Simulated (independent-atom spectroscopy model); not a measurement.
# SmSbO₄: photoelectron survey

Material: SmSbO₄, density 7.164 g/cm³ (from a DFT-relaxed cell). Peak areas are calculated for a homogeneous solid (computed cross sections, dipole angular factors, TPP-2M paths, tabulated binding energies of the elements, no chemical shifts). The TPP-2M gap parameter is set to 0, which shortens the paths if the solid is an insulator. At this photon energy non-dipole terms are ignored and TPP-2M is extrapolated. Listed are full shells bound by more than 14 eV, with kinetic energy above 150 eV and area above 1 % of the strongest (a doublet is listed only if both partners pass the cuts on binding and kinetic energy, and then whole if its stronger partner passes 1 %); Auger lines and the 2s levels of N, O and F are left out, and shallow levels are bands in real solids.

Conditions: photon energy 2984.3 eV, 54.7° between source and analyser.

```tsv
binding energy (eV)	assignment	relative intensity
21.3	Sm 5p	5.0
32.1	Sb 4d5/2	6.2
33.3	Sb 4d3/2	4.4
37.4	Sm 5s	1.9
95.6	Sb 4p	17.0
129.0	Sm 4d	37.2
153.2	Sb 4s	5.7
247.4	Sm 4p3/2	22.5
265.6	Sm 4p1/2	11.6
347.2	Sm 4s	9.7
528.2	Sb 3d5/2	41.0
532.0	O 1s	34.1
537.5	Sb 3d3/2	28.8
766.4	Sb 3p3/2	49.7
812.7	Sb 3p1/2	25.7
940.0	Sb 3s	20.0
1083.4	Sm 3d5/2	100.0
1110.9	Sm 3d3/2	70.3
1419.8	Sm 3p3/2	66.3
1541.0	Sm 3p1/2	31.1
1723.0	Sm 3s	20.2
```

Problem. How do the shares of the listed intensity compare with the atomic fractions?

Solution. Sm: 61.8 % of the intensity, 16.7 % of the atoms; Sb: 32.6 % of the intensity, 16.7 % of the atoms; O: 5.6 % of the intensity, 66.7 % of the atoms. Subshell cross sections and mean free paths differ from peak to peak.
